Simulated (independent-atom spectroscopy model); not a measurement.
# Ca₅Zn₃: photoelectron survey

Material: Ca₅Zn₃, density 2.791 g/cm³ (from a DFT-relaxed cell). Peak areas are calculated for a homogeneous solid (computed cross sections, dipole angular factors, TPP-2M paths, tabulated binding energies of the elements, no chemical shifts). The TPP-2M gap parameter is set to 0, which shortens the paths if the solid is an insulator. Listed are full shells bound by more than 14 eV, with kinetic energy above 150 eV and area above 1 % of the strongest (a doublet is listed only if both partners pass the cuts on binding and kinetic energy, and then whole if its stronger partner passes 1 %); Auger lines and the 2s levels of N, O and F are left out, and shallow levels are bands in real solids.

Input settings:

```yaml
task: "xps"
elements: ["Ca", "Zn"]
counts: [5, 3]
density: 2.791   # g/cm^3
photon_energy: 1486.7   # eV
source_analyser_angle: 45   # deg
valence_electrons: 46
tpp_gap_parameter: 0.0   # eV
```

Conditions: photon energy 1486.7 eV, 45° between source and analyser.

```tsv
binding energy (eV)	assignment	relative intensity
25.4	Ca 3p	10.8
44.3	Ca 3s	6.7
88.6	Zn 3p3/2	22.3
91.4	Zn 3p1/2	11.6
139.8	Zn 3s	11.3
346.2	Ca 2p3/2	57.6
349.7	Ca 2p1/2	29.6
438.4	Ca 2s	38.8
1021.8	Zn 2p3/2	100.0
1044.9	Zn 2p1/2	50.0
1196.2	Zn 2s	20.6
```
